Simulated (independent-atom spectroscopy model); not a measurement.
**X-ray reflectivity of SrTiO₃ / SiO₂**

Model calculation of the specular X-ray reflectivity by Parratt recursion with Névot-Croce roughness and Henke factors; no beam divergence or background; θ is the grazing angle of incidence, not 2θ. Photon energy 8047.8 eV; layers from the top.

```
 layer  density (g/cm³)  thickness (nm)  roughness of its top (nm)
SrTiO₃             5.09            6.82                       0.22
  SiO₂              2.2       substrate                       0.94
```

(θ (°), log₁₀ R): (0.100, -0.01), (0.150, -0.02), (0.200, -0.04), (0.250, -0.28), (0.300, -0.50), (0.350, -0.72), (0.400, -0.96), (0.450, -1.23), (0.500, -1.52), (0.550, -1.85), (0.600, -2.22), (0.650, -2.60), (0.700, -2.91), (0.750, -3.00), (0.800, -2.96), (0.850, -2.92), (0.900, -2.92), (0.950, -2.96), (1.000, -3.03), (1.050, -3.14), (1.100, -3.28), (1.150, -3.43), (1.200, -3.59), (1.250, -3.73), (1.300, -3.83), (1.350, -3.90), (1.400, -3.94), (1.450, -3.96), (1.500, -3.99), (1.550, -4.03), (1.600, -4.08), (1.650, -4.14), (1.700, -4.21), (1.750, -4.29), (1.800, -4.36), (1.850, -4.43), (1.900, -4.49), (1.950, -4.55), (2.000, -4.60), (2.050, -4.64), (2.100, -4.69), (2.150, -4.73), (2.200, -4.78), (2.250, -4.83), (2.300, -4.88), (2.350, -4.93), (2.400, -4.97), (2.450, -5.02), (2.500, -5.07), (2.550, -5.12), (2.600, -5.16), (2.650, -5.20), (2.700, -5.25), (2.750, -5.29), (2.800, -5.33), (2.850, -5.38), (2.900, -5.42), (2.950, -5.46), (3.000, -5.50), (3.050, -5.55)

The reflectivity stays below one half from 0.3° on. Away from its ends the grid shows 1 minimum deeper than 0.02 in log₁₀ R, and log₁₀ R is -5.5 at 3.05°.
